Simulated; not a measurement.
Ba$_{3}$CaTa$_{2}$O$_{9}$:
```cif
data_Ba3CaO9Ta2
_chemical_formula_sum 'Ba3 Ca1 Ta2 O9'
_space_group_name_H-M_alt 'P-3m1'
_space_group_IT_number 164
_space_group_name_Hall '-P 3 2"'
_cell_length_a 5.81881
_cell_length_b 5.81881
_cell_length_c 7.18764
_cell_angle_alpha 90.000
_cell_angle_beta 90.000
_cell_angle_gamma 120.000
loop_
_atom_site_label
_atom_site_type_symbol
_atom_site_symmetry_multiplicity
_atom_site_Wyckoff_symbol
_atom_site_fract_x
_atom_site_fract_y
_atom_site_fract_z
_atom_site_occupancy
Ba1 Ba 2 d 0.66667 0.33333 0.33500 1
Ba2 Ba 1 a 0.00000 0.00000 0.00000 1
Ca1 Ca 1 b 0.00000 0.00000 0.50000 1
Ta1 Ta 2 d 0.33333 0.66667 0.16778 1
O1 O 6 i 0.17587 0.35174 0.31427 1
O2 O 3 e 0.00000 0.50000 0.00000 1
```

Relaxed at zero pressure with LDA in a plane-wave PAW code.

Question: The volume is raised by 6 % and shape and atoms relax at that volume. What pressure results, and how do the axes share the change?

Answer: -7.4 GPa; a 1.8 %, b 1.8 %, c 2.2 %; the energy rises by 21 meV/atom.

Question: The gap sampled on the k-mesh is 3.30 eV before. And after?

Answer: 3.28 eV.

Question: Give the new structure.

Answer: 
Space group P-3m1 (No. 164); a = 5.925 Å, b = 5.925 Å, c = 7.347 Å, α = 90.00°, β = 90.00°, γ = 120.00°

```
atom  site  symmetry       x       y       z
----  ----  --------  ------  ------  ------
Ba      2d       3m.  0.6667  0.3333  0.3254
Ba      1a      -3m.  0.0000  0.0000  0.0000
Ca      1b      -3m.  0.0000  0.0000  0.5000
Ta      2d       3m.  0.3333  0.6667  0.1689
O       6i       .m.  0.1770  0.3539  0.3110
O       3e     .2/m.  0.0000  0.5000  0.0000
```

The phase is kept; no other phase was compared at this pressure.

The first step of the workflow began from a Materials Project structure, measured or hypothetical; the Crystallography Open Database copy checked does not list it. Its standing as an ambient phase is unchecked. The LDA relaxation kept the symmetry of its start; of distortions, only those at the zone centre were tested, at zero pressure, and one mode there is weakly imaginary (32i cm⁻¹). No spin polarisation was allowed. Spin–orbit coupling is left out wherever it is not named.

Potentials: the later of the program's two PAW sets.
